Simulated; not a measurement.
A generated cell, not matched to a known phase here, of Ti2Ge: Fm-3m (No. 225), cF12; a = b = c = 5.9704 Å, α = β = γ = 90.00°; Ge 4a (0.000, 0.000, 0.000); Ti 8c (0.250, 0.250, 0.250). The numbers are results of PBEsol (plane waves to 420 eV, PAW, scalar-relativistic), not measurements. Element references, the lowest calculated here: Ge (Fd-3m), Ti (P6/mmm, not the ambient form).

Question: What formation energy of this Fm-3m form of Ti2Ge from the elements does PBEsol give?

Answer: -0.30 eV/atom.

A lower structure of this composition may exist, and whether it forms at all is not checked here.

Static energies, no anion corrections, no zero-point energy. Values are rounded to 0.01 eV/atom. Not shown to be the ambient phase of their composition (a lower form may be missing, and a cell relaxed within its start's symmetry can be a saddle point): Ti2Ge (Fm-3m). The compounds carry no spin polarisation.
